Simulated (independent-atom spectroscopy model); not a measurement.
# Photoelectron survey of Li₂HfF₆

Material: Li₂HfF₆, density 5.11 g/cm³ (from a cell in the Crystallography Open Database). Simulated without chemical shifts from Dirac-Slater cross sections, dipole angular factors and TPP-2M paths; analyser transmission is flat. The TPP-2M gap parameter is set to 0, which shortens the paths if the solid is an insulator. Listed are full shells bound by more than 14 eV, with kinetic energy above 150 eV and area above 1 % of the strongest (a doublet is listed only if both partners pass the cuts on binding and kinetic energy, and then whole if its stronger partner passes 1 %); Auger lines and the 2s levels of N, O and F are left out, and shallow levels are bands in real solids.

Conditions: photon energy 1253.6 eV, 54.7° between source and analyser.

```
binding energy (eV)  assignment  relative intensity
               14.2    Hf 4f7/2                30.6
               15.9    Hf 4f5/2                24.1
               29.9    Hf 5p3/2                 3.9
               38.0    Hf 5p1/2                 1.7
               64.2       Hf 5s                 1.9
              211.5    Hf 4d5/2                45.3
              220.0    Hf 4d3/2                30.8
              380.7    Hf 4p3/2                20.8
              438.2    Hf 4p1/2                 7.9
              538.0       Hf 4s                 6.5
              685.4        F 1s               100.0
```

Question: How do the shares of the listed intensity compare with the atomic fractions?

Answer: Hf: 63.4 % of the intensity, 11.1 % of the atoms; F: 36.6 % of the intensity, 66.7 % of the atoms. Subshell cross sections and mean free paths differ from peak to peak. No peak is listed for Li (not excited, outside the range or under the cut).
